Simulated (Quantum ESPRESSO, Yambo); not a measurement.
## Levels of theory for the gap of CdCl2 monolayer

A free-standing CdCl₂ monolayer (symmetry P-3m1, slab cell 15.9 Å high): one geometry, one set of PBEsol (Quantum ESPRESSO, PseudoDojo norm-conserving, 102 Ry, scalar-relativistic) orbitals, self-energies from Yambo (6×6×1 Γ-centred k mesh, bands 5 to 101 and a 6 Ry block in the screening, 101 bands in G with the Bruneval-Gonze terminator, plasmon pole fitted at 27.2 eV, slab-truncated Coulomb interaction, stochastic integration of W near q = 0).

The layer was cut from Materials Project entry mp-22881 and relaxed with PBEsol in a cell 15.9 Å high, with the Coulomb interaction truncated along z.

```csv
level,gap Γ → Γ (eV),rough Yambo cost
PBEsol (Quantum ESPRESSO),4.00,–
exchange only (Hartree-Fock self-energy on PBEsol orbitals),12.57,about 1/5 (6 states)
"G0W0@PBEsol, plasmon pole",7.06,1 (6 states)
```

Bare exchange has no screening and gives the widest gap.

Costs are rough ratios of core time on shared machines.

Nearest settings tried, and what they do to the gap: 42 bands in G: +46 meV; 50 bands in W: +175 meV. Not varied: block, mesh, cell height. So the settings aren't converged at that level.

Spin-orbit splittings are left out.

This is a model layer cut from the bulk structure; whether it is stable on its own was not checked.
